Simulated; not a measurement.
The relaxed structure here is a generated cell of CrI3: the first start was made by placing the elements on the sites of a structure type, and the end was not matched to a known phase here, so it may be hypothetical. Known forms of CrI3 include space group No. 148.

The end point of a relaxation of CrI$_{3}$. Computed with PBE (plane waves to 420 eV, PAW, scalar-relativistic).

```
CELL_PARAMETERS angstrom
      5.55039     0.00000     0.00000
      0.00000     5.55039     0.00000
      0.00000     0.00000     5.55039
ATOMIC_POSITIONS crystal
  Cr 0.00000 0.00000 0.00000
  I  0.50000 0.00000 0.00000
  I  0.00000 0.00000 0.50000
  I  0.00000 0.50000 0.00000
```

Q: Find the space group and the Wyckoff positions (tolerance 0.01 Å).

A: Space group Pm-3m (No. 221); a = 5.5504 Å, b = 5.5504 Å, c = 5.5504 Å, α = 90.00°, β = 90.00°, γ = 90.00°

```json
[
 {"atom": "Cr", "site": "1a", "symmetry": "m-3m", "x": "0.0000", "y": "0.0000", "z": "0.0000"},
 {"atom": "I", "site": "3d", "symmetry": "4/mm.m", "x": "0.0000", "y": "0.0000", "z": "0.5000"}
]
```

This is the ReO3 type.

Q: Give the shortest distances between elements (the closest pairs, up to four, under 3.6 Å).

A: Cr–I 2.78 Å.

The volume per atom is 42.75 Å³ and the band gap comes out as no gap (metallic). The density of states at the Fermi level is about 1.1 states/eV/atom (0.05 eV Fermi–Dirac broadening, 9×9×9 k-mesh) and the magnetic moment is net 0.84 μB/atom, ferromagnetic.

Spin state reached: ferromagnetic (net 0.84 μB/atom), from parallel starting moments; other spin orders were not run from this start.

The run could not lose the symmetry of its start: the end is stationary, and may be a saddle point rather than a minimum.

All atoms sit on sites fixed by symmetry, so only the cell could relax.
